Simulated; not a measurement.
An input:

Input:
```yaml
crystal:
  lattice:
    - [2.4381374659, 1.4076593223, 4.1664720823]
    - [-2.4381374659, 1.4076593223, 4.1664720823]
    - [0.0, -2.8153186446, 4.1664720823]
  atoms:
    - { symbol: B, position: [0.0106196191, 0.6538196473, 0.0106196191] }
    - { symbol: B, position: [0.9893803809, 0.3461803527, 0.9893803809] }
    - { symbol: B, position: [0.0106196191, 0.0106196191, 0.6538196473] }
    - { symbol: B, position: [0.9893803809, 0.9893803809, 0.3461803527] }
    - { symbol: B, position: [0.6538196473, 0.0106196191, 0.0106196191] }
    - { symbol: B, position: [0.3461803527, 0.9893803809, 0.9893803809] }
    - { symbol: B, position: [0.22158779, 0.6298070677, 0.22158779] }
    - { symbol: B, position: [0.77841221, 0.3701929323, 0.77841221] }
    - { symbol: B, position: [0.22158779, 0.22158779, 0.6298070677] }
    - { symbol: B, position: [0.77841221, 0.77841221, 0.3701929323] }
    - { symbol: B, position: [0.6298070677, 0.22158779, 0.22158779] }
    - { symbol: B, position: [0.3701929323, 0.77841221, 0.77841221] }
kpoints:
  mp_grid: { grid: [7, 7, 7] }
basis: { xc_grid: 2 }
hamiltonian:
  xc: pbesol
  pseudopotentials: { paw: { folder: ./paw }, kind: paw }
scf:
  occupations: { method: gaussian, width: 0.01 }
relax:
  f_tol: 0.01
  max_steps: 60
  cell: { stress_tol: 0.03 }
output: { eigenvalues: true }
```

Question: How many symmetry operations and irreducible k-points will the run report?

Answer: 12 operations, 44 of 343 k-points.

Question: With a cutoff of 420 eV, how many plane waves at Γ?

Answer: 1693.

It took very roughly 17 core-seconds on shared server cores.

Space group R-3m (α-B12). The cell was relaxed with PBEsol under the symmetry of its start.

Potentials: the earlier of the program's two PAW sets. The files were generated under PBE; for other functionals the program regenerates the frozen cores, and for LDA and PBEsol the local potential too.

The program is a plane-wave DFT code.
